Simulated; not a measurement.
ZnS (6H polytype, P6_3mc) under volume change, r²SCAN in a plane-wave PAW code, shape and atoms relaxed at each volume.

```tsv
V (Å³/atom)	E − E(relaxed) (meV/atom)	P (GPa)	gap on the k-mesh (eV)
17.809	45.9	9.08	3.17
18.396	19.3	5.55	3.02
18.984	4.6	2.55	2.87
19.571	0.0	0.00	2.73
20.158	4.1	-2.18	2.59
20.745	15.6	-4.03	2.46
21.332	33.3	-5.61	2.34
```

Q: What does a third-order Birch–Murnaghan fit give for V₀, B₀ and B′?

A: V₀ = 19.57 Å³/atom, B₀ = 78.5 GPa, B′ = 4.3.

Q: How does the gap respond to pressure near equilibrium?

A: dE_g/d ln V ≈ -4.6 eV, so dE_g/dP = −(dE_g/d ln V)/B₀ ≈ 59 meV/GPa (for the gap sampled on this mesh).

The first step of the workflow began from a Materials Project structure, measured or hypothetical. Its sites differ from those of the usual phase in this space group: another stacking or structure type. Symmetry was held in the r²SCAN relaxation; its stability against distortions is not shown here.

Potentials: the later of the program's two PAW sets.
